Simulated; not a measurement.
BRh:
```xyz
4
Lattice="3.3773 0.0000 0.0000 -1.6887 2.9248 0.0000 0.0000 0.0000 4.1469" Properties=species:S:1:pos:R:3 pbc="T T T"
B      0.0000     0.0000     0.0000
B      0.0000     0.0000     2.0735
Rh     1.6887     0.9749     3.1102
Rh     0.0000     1.9499     1.0367
```

Relaxed with PBE. Special points in fractions of this cell's reciprocal vectors: Γ (0.000, 0.000, 0.000); M (0.500, 0.000, 0.000); K (0.333, 0.333, 0.000); A (0.000, 0.000, 0.500); L (0.500, 0.000, 0.500); H (0.333, 0.333, 0.500).

### Question
List the band energies nearest the Fermi level at these points for plane-wave PAW PBE.

### Answer
In eV from the Fermi level; about four levels below and three above (degenerate sets whole), none deeper than 8.9 eV; points with the same levels are listed once.

```csv
k,below,above
Γ,-2.88 -2.88 -2.34 -0.01,5.60 5.60 6.22
M,-1.97 -1.24 -0.83 -0.37,1.13 3.09 4.44
K,-1.56 -1.56 -0.81 -0.77,0.97 4.37 5.56 5.56
A,-1.78 -1.78 -1.78 -1.78,4.52 4.52 4.59 4.59 4.59 4.59
L,-2.58 -2.58 -1.85 -1.85,0.76 0.76 4.05 4.05
H,-2.33 -2.33 -1.90 -1.90,0.93 0.93 2.23 2.23
```

Space group P6_3/mmc (NiAs type). The workflow started from a Materials Project entry (that database holds measured and hypothetical structures alike); the Crystallography Open Database copy checked does not list it. Whether it is the stable phase at ambient conditions was not checked. The cell was relaxed with PBE under the symmetry of its start; whether a distortion lowers the energy is not shown. The run is not spin-polarised. Scalar-relativistic: spin–orbit coupling is off unless named, which matters more the heavier the elements.

Potentials: the later of the program's two PAW sets.
